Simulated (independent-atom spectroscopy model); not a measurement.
**Angle-resolved photoemission from 3.3 nm CeO₂ on SiC**

Simulated: angle-resolved photoelectron peak ratio of a uniform film on a substrate, with effective attenuation lengths from TPP-2M inelastic mean free paths (nominal band gaps) corrected for elastic scattering by the single-scattering albedo, Dirac-Hartree-Slater cross sections, magic-angle geometry in the dipole approximation. Angles are from the surface normal. Film CeO₂ (6.41 g/cm³) on SiC (3.21 g/cm³), photon energy 1486.7 eV, peaks Ce 3d5/2 (film) and C 1s (substrate).

Attenuation lengths: 1.00 nm for the film peak in the film, 1.75 nm for the substrate peak in the film and 2.32 nm in the substrate.

The ratio is R = R∞·[1 − exp(−d/(L_f cos θ))]/exp(−d/(L_s cos θ)), with L_f and L_s the first two lengths and R∞ = 6.040 the ratio of the bulk signals, which holds the third.

```csv
emission angle (°),film/substrate ratio
0,38.5
10,39.7
20,43.8
30,52.3
40,70.2
45,86.6
50,114
55,162
```
